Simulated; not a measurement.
Formation energies at 0 K from plane-wave PAW PBE, against the elements in the same set-up, with no fitted corrections:

```tsv
phase	ΔH_f (eV/atom)
Be5Pd, F-43m (Be on 4c, Be on 16e, Pd on 4a)	-0.313
BePd, CsCl type	-0.579
BePd2, MoSi2 or CaC2 type	-0.497
```

Is BePd2, MoSi2 or CaC2 type stable against these phases and the elements?

The lowest competing mixture is 0.67 BePd + 0.33 Pd (fractions of atoms) at -0.386 eV/atom, so it lies 111 meV/atom below it and is stable within this set. The full set behind this holds at least three quarters of the ordered compounds of these elements in the selection from the Crystallography Open Database that was checked; others could change the result.

Standing as an ambient phase not checked: BePd2, MoSi2 or CaC2 type; Be5Pd, F-43m (Be on 4c, Be on 16e, Pd on 4a); BePd, CsCl type. Perhaps ordered models of mixed-site phases: Be5Pd, F-43m (Be on 4c, Be on 16e, Pd on 4a). All cells were relaxed under the symmetry of their starts (and spin orders); stability against distortions was not tested throughout. Rows with no word on spin ran without spin polarisation. Scalar-relativistic: spin–orbit coupling is off unless named, which matters more the heavier the elements.

Potentials: the later of the program's two PAW sets.

Formation energies count from the lowest solids of the elements computed at the same level, not from gases.
